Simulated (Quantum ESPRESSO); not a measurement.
**Electric field gradients in H2O (changed cell)**

```yaml
crystal:
  lattice:
    - [3.34809, 0.00000, 0.00000]
    - [0.00000, 3.34809, 0.00000]
    - [0.00000, 0.00000, 3.23995]
  atoms:
    - { symbol: H, position: [0.33659, 0.33659, 0.31357] }
    - { symbol: H, position: [0.16341, 0.83659, 0.81357] }
    - { symbol: H, position: [0.66341, 0.66341, 0.31357] }
    - { symbol: H, position: [0.83659, 0.16341, 0.81357] }
    - { symbol: O, position: [0.00000, 0.00000, 0.00882] }
    - { symbol: O, position: [0.50000, 0.50000, 0.50882] }
```
The cell was made here from a computed Materials Project entry: H1 and its equivalents moved by 0.04 Å along (0.16, 0.16, -0.97), space group kept. The parent is H2O in P4₂nm; whether this form has been observed was not checked. Stability against distortions was not tested.

Computed: field gradients by a PBE PAW density (pw.x of a modified build of Quantum ESPRESSO, JTH datasets) with the all-electron reconstruction of Petrilli and co-workers, 30 Ha, k-mesh 7×7×7 through Γ.

| site | site symmetry | Vzz (a.u.) | η_Q | ∣C_Q∣ (MHz) |
|---|---|---|---|---|
| H (atoms 1, 2, 3, 4) | m | 0.310 | 0.12 | 0.21 (²H) |
| O (atoms 5, 6) | 2mm | -1.312 | 0.71 | 7.89 (¹⁷O) |

Quadrupole moments taken as inputs (sizes, barn, from the tables of PySCF and pymatgen): ²H 0.00286, ¹⁷O 0.0256.

Convention: |Vzz| is the largest principal value, η_Q = (Vxx − Vyy)/Vzz, |C_Q| = |eQVzz/h|. Cores are frozen. Against all-electron runs on small test molecules, this scheme's |Vzz| missed by −3 to +1 % on H, −2 to +6 % on O.
